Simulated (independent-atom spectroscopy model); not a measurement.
**Tb₆NiBr₁₀: ion backscattering**

Material: Tb₆NiBr₁₀, density 5.607 g/cm³ (from a DFT-relaxed cell). Simulated ion backscattering from a thin film (Rutherford cross sections with L'Ecuyer screening, mean atomic weights, no energy loss or resonances); ideal resolution, and atoms about as light as the ion give no peak.

Input settings:

```yaml
task: "rbs"
elements: ["Tb", "Ni", "Br"]
counts: [6, 1, 10]
density: 5.607   # g/cm^3
ion: "He"
ion_energy: 1.0   # MeV
scattering_angle: 170   # deg
```

Conditions: 1 MeV ⁴He ions, scattering angle 170°.

```tsv
energy (keV)	assignment	relative intensity	kinematic factor	cross section (b/sr)
763	Ni	3.1	0.7625	4.05
820	Br	48.9	0.8195	6.34
905	Tb	100.0	0.9048	21.6
```
